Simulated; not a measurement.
## Is this LiAlH₄ structure stable?

The structure comes from a generated guess, relaxed at this level; another structure or a mixture of phases may lie lower.

Level of theory: DFT PBE, scalar-relativistic, plane waves, PAW. Cutoff 420 eV, Γ-centred 6×6×4 mesh (12-atom cell), Gaussian smearing of 0.02 eV, no spin polarisation.

```xyz
12
Lattice="2.6743 -3.9279 0.0000 2.6743 3.9279 0.0000 0.0000 0.0000 6.2378" Properties=species:S:1:pos:R:3 pbc="T T T"
Li    2.6743    0.0000    3.1189
Li    2.6743    0.0000    0.0000
Al    2.6743   -2.7597    1.5594
Al    2.6743    2.7597    4.6783
H     2.6743   -1.8780    2.9125
H     2.6743    1.8780    3.3253
H     4.0111   -0.1953    4.6783
H     1.3375   -0.1953    4.6783
H     2.6743   -1.8780    0.2064
H     2.6743    1.8780    6.0314
H     4.0111    0.1953    1.5594
H     1.3375    0.1953    1.5594
```

Energies over the elements count from the elements' standard structures at the same level (H₂ as a molecule), with no fitted energy shifts.

Problem. These tests were run: energy against the elements; random kick, then relaxation without symmetry; phonons on a 2×2×1 q mesh; elastic tensor. What do they show?

Solution.

| test | result |
| --- | --- |
| energy against the elements | −0.140 eV/atom |
| random kick, then relaxation without symmetry | returns |
| phonons on a 2×2×1 q mesh | no imaginary mode on the mesh |
| elastic tensor | least eigenvalue 13 GPa |

It fails none of these tests. Other phases of the system weren't compared here, so this isn't yet thermodynamic stability.

With hydrogen, zero-point motion can shift formation energies by some tens of meV/atom. The kick test ran on a coarse mesh. The run for the phonons used a 6×6×4 k mesh. The run for the elastic tensor used a 6×6×4 k mesh.

Wall-clock times, where recorded: PBE single point (24 atoms), 8.9 s; PBE cell relaxation (2 runs, 12 to 24 atoms), 23 s to 3.5 min each; PBE elastic-constant run (12 atoms), 5.3 min; PBE phonon run, 6.7 min. They ran on one thread of Arm Neoverse V2. Launch command: `dft run input.yaml --threads 1 --pin off --max-ram 2560MiB --backend cpu --events-out ev --progress --plain --runs-dir out`. This isn't a like-for-like benchmark. The hosts were shared, so the times are rough. The program was a development build.
